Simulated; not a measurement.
Polymorphs of Li, each relaxed with PBEsol in a plane-wave PAW code:

A: fcc (Cu type) (Fm-3m)
a = 4.322 Å, b = 4.322 Å, c = 4.322 Å, α = 90.00°, β = 90.00°, γ = 90.00°

| atom | site | symmetry | x | y | z |
|---|---|---|---|---|---|
| Li | 4a | m-3m | 0.0000 | 0.0000 | 0.0000 |

B: bcc (W type) (Im-3m)
a = b = c = 3.434 Å, α = β = γ = 90.00°

| atom | site | symmetry | x | y | z |
|---|---|---|---|---|---|
| Li | 2a | m-3m | 0.0000 | 0.0000 | 0.0000 |

**Question.** Rank these by energy per atom at 0 K (lowest first), as PBEsol gives it.

**Answer.** A (+0 meV/atom), B (+5 meV/atom)

Not the usual ambient phase: A. All cells were relaxed under the symmetry of their starts (and spin orders); stability against distortions was not tested throughout.

Energies hold the estimated change up to a 700 eV cutoff; steps of a few meV lie near the error of the meshes.

Potentials: the earlier of the program's two PAW sets. The files were generated under PBE; for other functionals the program regenerates the frozen cores, and for LDA and PBEsol the local potential too.
